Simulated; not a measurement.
Input:

Input:
```yaml
crystal:
  lattice:
    - [3.55953, -2.32998, 0.0]
    - [3.55953, 2.32998, 0.0]
    - [0.0, 0.0, 9.7956]
  atoms:
    - { symbol: I, position: [0.84515, 0.15485, 0.1175] }
    - { symbol: I, position: [0.15485, 0.84515, 0.8825] }
    - { symbol: I, position: [0.34515, 0.65485, 0.3825] }
    - { symbol: I, position: [0.65485, 0.34515, 0.6175] }
kpoints:
  mp_grid: { grid: [6, 6, 3] }
hamiltonian:
  xc: r2scan
  dispersion: d4
  pseudopotentials: { kind: paw }
scf:
  occupations: { method: gaussian, width: 0.05 }
relax:
  f_tol: 0.02
  max_steps: 150
  cell: {}
output: { eigenvalues: true }
```

Output (shortened):

```
Pseudopotential: I, paw, valence charge 17
Functional definition: r2SCAN
Crystal: 4 atoms, lattice volume = 162.482 Å³
Basis set: ecut = 500 eV, 4155 PW (Γ), exchange–correlation on 128×128×288 points (64 copies of the dense FFT grid, shifted against one another)
Bands: 41, of which v1, the nominal top of the filled ones, is band 34 counted from 1 (33 counted from 0)
Symmetry: 8 space group operations
Space group: Cmce (ITA 64), of the structure as read, at distance tolerance 5.5e-5 Å
k-points: 26 of 108
SCF 1 converged in 7 iterations: F = -30112.520906 eV  dr2 = 1.12e-8
relax step   1: F+E_penalty+E_count = -30112.52090595 eV  Δ(F+E_penalty+E_count) = +0.000e0 eV  max|allowed force component| = 3.142e-1 eV/Å  Δτ_max = 0.0000 Å  P = +0.808 GPa  Ω = 162.482 Å³  (7 SCF iters, dr2 threshold 1.00e-7 eV, accepted)
Crystal: 4 atoms, lattice volume = 167.654 Å³
Basis set: ecut = 500 eV, 4243 PW (Γ), exchange–correlation on 128×128×288 points (64 copies of the dense FFT grid, shifted against one another)
SCF 2 converged in 6 iterations: F = -30112.550134 eV  dr2 = 4.68e-8
relax step   2: F+E_penalty+E_count = -30112.55013399 eV  Δ(F+E_penalty+E_count) = -2.923e-2 eV  max|allowed force component| = 6.268e-2 eV/Å  Δτ_max = 0.0424 Å  P = +0.059 GPa  Ω = 167.654 Å³  energy of the carried Pulay correction = -7.463e-4 eV  (6 SCF …
Crystal: 4 atoms, lattice volume = 168.363 Å³
Basis set: ecut = 500 eV, 4279 PW (Γ), exchange–correlation on 128×128×288 points (64 copies of the dense FFT grid, shifted against one another)
SCF 3 converged in 5 iterations: F = -30112.557991 eV  dr2 = 1.58e-7
relax step   3: F+E_penalty+E_count = -30112.55799128 eV  Δ(F+E_penalty+E_count) = -7.857e-3 eV  max|allowed force component| = 1.696e-2 eV/Å  Δτ_max = 0.0294 Å  P = -0.084 GPa  Ω = 168.363 Å³  energy of the carried Pulay correction = -8.467e-4 eV  (5 SCF …
Crystal: 4 atoms, lattice volume = 168.504 Å³
Basis set: ecut = 500 eV, 4275 PW (Γ), exchange–correlation on 128×128×288 points (64 copies of the dense FFT grid, shifted against one another)
SCF 4 converged in 5 iterations: F = -30112.559658 eV  dr2 = 3.07e-8
relax step   4: F+E_penalty+E_count = -30112.55965750 eV  Δ(F+E_penalty+E_count) = -1.666e-3 eV  max|allowed force component| = 1.112e-2 eV/Å  Δτ_max = 0.0109 Å  P = +0.013 GPa  Ω = 168.504 Å³  energy of the carried Pulay correction = -8.667e-4 eV  (5 SCF …
Crystal: 4 atoms, lattice volume = 168.657 Å³
SCF 5 converged in 5 iterations: F = -30112.559792 eV  dr2 = 6.62e-10
relax step   5: F+E_penalty+E_count = -30112.55979209 eV  Δ(F+E_penalty+E_count) = -1.346e-4 eV  max|allowed force component| = 3.810e-3 eV/Å  Δτ_max = 0.0016 Å  P = +0.005 GPa  Ω = 168.657 Å³  energy of the carried Pulay correction = -8.883e-4 eV  (5 SCF …
Crystal: 4 atoms, lattice volume = 168.906 Å³
Basis set: ecut = 500 eV, 4287 PW (Γ), exchange–correlation on 128×128×288 points (64 copies of the dense FFT grid, shifted against one another)
SCF 6 converged in 7 iterations: F = -30112.560001 eV  dr2 = 2.26e-11
relax step   6: F+E_penalty+E_count = -30112.56000120 eV  Δ(F+E_penalty+E_count) = -2.091e-4 eV  max|allowed force component| = 7.618e-3 eV/Å  Δτ_max = 0.0036 Å  P = -0.012 GPa  Ω = 168.906 Å³  energy of the carried Pulay correction = -9.234e-4 eV  (7 SCF iters, accepted)
Crystal: 4 atoms, lattice volume = 168.895 Å³
SCF 7 converged in 7 iterations: F = -30112.560079 eV  dr2 = 5.01e-12
relax step   7: F+E_penalty+E_count = -30112.56007877 eV  Δ(F+E_penalty+E_count) = -7.757e-5 eV  max|allowed force component| = 5.389e-3 eV/Å  Δτ_max = 0.0019 Å  P = -0.011 GPa  Ω = 168.895 Å³  energy of the carried Pulay correction = -9.218e-4 eV  (7 SCF iters, accepted)
Crystal: 4 atoms, lattice volume = 168.895 Å³
Basis set: ecut = 500 eV, 4275 PW (Γ), exchange–correlation on 144×144×288 points (64 copies of the dense FFT grid, shifted against one another)
SCF 8 converged in 6 iterations: F = -30112.561259 eV  dr2 = 1.40e-11
relax step   8: F+E_penalty+E_count = -30112.56125890 eV  Δ(F+E_penalty+E_count) = -1.180e-3 eV  max|allowed force component| = 5.387e-3 eV/Å  Δτ_max = 0.0000 Å  P = -0.008 GPa  Ω = 168.895 Å³  stress off target by 1.43e-2 GPa  SCF on the basis re-selected at …
SCF converged after 6 iterations
Free energy (F): -30112.561259 eV
Harris-Foulkes:  -30112.561259 eV  (|F-HF|=1.09e-11)
Internal energy: -30112.561259 eV  (E = F + TS)
E sigma→0 (E₀):  -30112.561259 eV
Fermi energy:    5.327233 eV
--- Per-component energies (eV) ---
  E_band       = -1646.223191
  E_kinetic    = 752.198297
  E_local      = -8139.883130  (includes V_loc(G=0)·N_el)
  E_nonlocal   = -367.662316
  E_hartree    = 4165.203926
  E_xc         = -481.999987
  E_vxc        = -556.626187  (∫ρ·V_xc dr)
  E_paw        = -19347.738512  (= ΣΔE_a)
  E_vpaw       = -1697.395640  (= ΣTr[D̂ρ^β])
  E_aug_tail   = -0.000117  (compensation charges beyond the density's cutoff)
  E_vtau       = 32.738217  (kinetic-family band-sum trace: ∫τ·v_τ [+ j·A + Jᵃ·Aᵃ] dr)
  E_ewald      = -6692.493437
  E_disp       = -0.478195  (pairwise vdW)
  E_core_change = 0.292212  (= ΣΔE_core)
  E_smearing   =  0.000000  (= −TS)
  E_closure    = 0.000000  (closes the sum)
  Σ components = -30112.561259   (vs F -30112.561259, Δ=0.00e0)
--- Forces (eV/Å), atoms counted from 1 ---
  atom   1  I      0.00000000    -0.00125078    -0.00538740
  atom   2  I      0.00000000     0.00125078     0.00538740
  atom   3  I      0.00000000    -0.00125078     0.00538740
  atom   4  I      0.00000000     0.00125078    -0.00538740
  max |Σ_I F_I| component: 8.67e-19 eV/Å
--- Stress (GPa, compression-positive) ---
       -0.006339       0.000000       0.000000
        0.000000      -0.014274       0.000000
        0.000000       0.000000      -0.002850
  P = ⅓ Tr σ = -0.0078 GPa (-0.078 kbar)
--- Band table (eV; the first three rows and the last of 26) ---
  k-point 0: bands = ["-41.1752", "-41.1689", "-41.0889", "-41.0829", "-41.0689", "-41.0637", "-41.0448", "-41.0402", "-41.0009", "-41.0001", "-40.9770", "-40.9762", "-40.7235", "-40.7230", "-40.7217", "-40.7216", "-40.7210", "-40.7204", "-40.7182", …
  k-point 1: bands = ["-41.1737", "-41.1706", "-41.0873", "-41.0843", "-41.0678", "-41.0653", "-41.0434", "-41.0411", "-41.0007", "-41.0003", "-40.9768", "-40.9764", "-40.7234", "-40.7231", "-40.7214", "-40.7214", "-40.7211", "-40.7208", "-40.7177", …
  k-point 2: bands = ["-41.1747", "-41.1693", "-41.0886", "-41.0833", "-41.0685", "-41.0641", "-41.0445", "-41.0405", "-41.0008", "-41.0002", "-40.9769", "-40.9763", "-40.7235", "-40.7230", "-40.7215", "-40.7214", "-40.7210", "-40.7203", "-40.7182", …
  k-point 25: bands = ["-41.1736", "-41.1705", "-41.0872", "-41.0842", "-41.0678", "-41.0653", "-41.0434", "-41.0411", "-41.0008", "-41.0003", "-40.9768", "-40.9763", "-40.7231", "-40.7228", "-40.7213", "-40.7212", "-40.7210", "-40.7207", "-40.7176", …
--- Relaxed structure (7 steps of the walk, 7 accepted, 1 SCFs on fresh bases) ---
  F+E_penalty+E_count = -30112.56125890 eV   max|allowed force component| = 5.387e-3 eV/Å   (the final SCF, on the basis selected at the relaxed cell)
  cell:  # Å, volume = 168.8946 Å³
    - [3.7556783717329956, -2.298141539943719, 0.0]
    - [3.7556783717329956, 2.298141539943719, 0.0]
    - [0.0, 0.0, 9.784092892839002]
  atoms:
    - { symbol: I, position: [0.841155990585325, 0.15884400941467497, 0.12047524316229591] }
    - { symbol: I, position: [0.15884400941467497, 0.841155990585325, 0.8795247568377043] }
    - { symbol: I, position: [0.34115599058532503, 0.658844009414675, 0.37952475683770404] }
    - { symbol: I, position: [0.658844009414675, 0.34115599058532503, 0.6204752431622961] }
```

Cost: roughly 3 core-minutes on shared cores.

The cell was relaxed with r²SCAN+D4 under the symmetry of its start. Scalar-relativistic: spin–orbit coupling is off unless named, which matters more the heavier the elements.

Potentials: the later of the program's two PAW sets.

The program is a plane-wave DFT code.
